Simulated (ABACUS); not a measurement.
Set-up for a self-consistent single point of Te2Mo (P6_3/mmc, 12 atoms in the cell; from Materials Project mp-602, changed as shown).

```xyz
12
Lattice="3.4943 0.0000 0.0000 0.0000 6.0524 0.0000 0.0000 0.0000 14.3548" Properties=species:S:1:pos:R:3 pbc="T T T"
Te     0.0000     2.0175     9.0122
Te     1.7472     1.0087     5.3426
Te     1.7472     1.0087     1.8348
Te     0.0000     2.0175    12.5200
Te     1.7472     5.0436     9.0122
Te     0.0000     4.0349     5.3426
Te     0.0000     4.0349     1.8348
Te     1.7472     5.0436    12.5200
Mo     0.0000     2.0175     3.5887
Mo     1.7472     1.0087    10.7661
Mo     1.7472     5.0436     3.5887
Mo     0.0000     4.0349    10.7661
```

Computed with LDA (PW92), numerical atomic orbitals TZDP (confined pseudo-atomic orbitals with Gaussian additions; energy shift 0.01 Ry), PseudoDojo 0.4 standard norm-conserving LDA (tails mended) pseudopotentials run with ABACUS.

ABACUS settings:

- basis: TZDP numerical atomic orbitals, energy shift 0.01 Ry
- KPT: Gamma 6 4 2 0 0 0
- basis_type: lcao
- dft_functional: PWLDA
- ecutwfc: 100 Ry
- smearing_method: fd
- smearing_sigma: 0.00367493 Ry
- potentials: PseudoDojo 0.4 standard norm-conserving LDA (tails mended)
- symmetry: 1
- ks_solver: genelpa
- scf_nmax: 100
- scf_thr: 1.0e-07
- mixing_type: pulay

Results:

* **Number of valence electrons**: 184
* **Number of bands**: 111
* **Number of k-points after the program's reduction**: 24
* **Size of the basis**: 468
* **Number of SCF iterations**: 11
* **Free energy E − TS**: -30423.1759 eV
* **Top of the valence band (on the code's own zero)**: 12.20 eV
* **Gap on the k-point mesh**: 0.94 eV
* **Pressure**: 1.34 GPa
* **Largest force (vector length)**: 0.750 eV/Å

Forces (eV/Å):
```json
[
 {"atom": "Te1", "Fx": "0.000", "Fy": "-0.001", "Fz": "-0.750"},
 {"atom": "Te2", "Fx": "0.000", "Fy": "0.000", "Fz": "0.749"},
 {"atom": "Te3", "Fx": "0.000", "Fy": "0.000", "Fz": "-0.749"},
 {"atom": "Te4", "Fx": "0.000", "Fy": "-0.001", "Fz": "0.750"},
 {"atom": "Te5", "Fx": "0.000", "Fy": "0.000", "Fz": "-0.749"},
 {"atom": "Te6", "Fx": "0.000", "Fy": "0.001", "Fz": "0.750"},
 {"atom": "Te7", "Fx": "0.000", "Fy": "0.001", "Fz": "-0.750"},
 {"atom": "Te8", "Fx": "0.000", "Fy": "0.000", "Fz": "0.749"},
 {"atom": "Mo9", "Fx": "0.000", "Fy": "0.001", "Fz": "0.000"},
 {"atom": "Mo10", "Fx": "0.000", "Fy": "0.002", "Fz": "0.000"},
 {"atom": "Mo11", "Fx": "0.000", "Fy": "-0.002", "Fz": "0.000"},
 {"atom": "Mo12", "Fx": "0.000", "Fy": "-0.001", "Fz": "0.000"}
]
```

Stress (GPa, positive for compression):
```
0.42  0.00  0.00
0.00  0.41  0.00
0.00  0.00  3.18
```

Gaps are taken between levels on the mesh.

For comparison: a first run was changed to give this one (lattice scaled by 0.98), and from it to this one the free energy goes down by 18.1 meV/atom, the pressure goes from -4.66 to 1.34 GPa, the largest force goes from 0.169 to 0.750 eV/Å and the gap on the mesh goes from 0.908 to 0.945 eV.

Spin-orbit coupling is left out, which matters for bands and gaps with elements this heavy. The atom-centred basis is finite, which shifts total energies, pressures, gaps and forces against plane waves. The structure comes from a collection of computed structures, made at another level of theory; the collection holds predicted forms beside known ones.

Cost on one core: very roughly 110 core-seconds.

The atomic orbitals were generated for these runs; they are not ABACUS's published sets and were checked against plane waves on a few crystals only.

“Tails mended”: in these copies of the files the far tail of each local potential was reset to the Coulomb form.
